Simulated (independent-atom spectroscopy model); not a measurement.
## X-ray reflectivity of WS₂ / Al₂O₃

Simulated: specular X-ray reflectivity by Parratt recursion with Névot-Croce roughness and Henke factors; no beam divergence or background; θ is the grazing angle of incidence, not 2θ. Photon energy 8047.8 eV; layers from the top.

```
layer  density (g/cm³)  thickness (nm)  roughness of its top (nm)
  WS₂             6.48            2.07                       0.27
Al₂O₃             3.95       substrate                       0.69
```

(θ (°), log₁₀ R): (0.100, -0.01), (0.150, -0.02), (0.200, -0.03), (0.250, -0.05), (0.300, -0.53), (0.350, -1.07), (0.400, -1.39), (0.450, -1.62), (0.500, -1.81), (0.550, -1.97), (0.600, -2.11), (0.650, -2.24), (0.700, -2.36), (0.750, -2.48), (0.800, -2.58), (0.850, -2.69), (0.900, -2.79), (0.950, -2.88), (1.000, -2.98), (1.050, -3.07), (1.100, -3.17), (1.150, -3.26), (1.200, -3.35), (1.250, -3.44), (1.300, -3.53), (1.350, -3.62), (1.400, -3.70), (1.450, -3.79), (1.500, -3.87), (1.550, -3.96), (1.600, -4.04), (1.650, -4.12), (1.700, -4.19), (1.750, -4.26), (1.800, -4.34), (1.850, -4.40), (1.900, -4.47), (1.950, -4.53), (2.000, -4.59), (2.050, -4.65)

The reflectivity stays below one half from 0.3° on. Away from its ends the grid shows no minima deeper than 0.02 in log₁₀ R, and log₁₀ R is -4.6 at 2.05°.
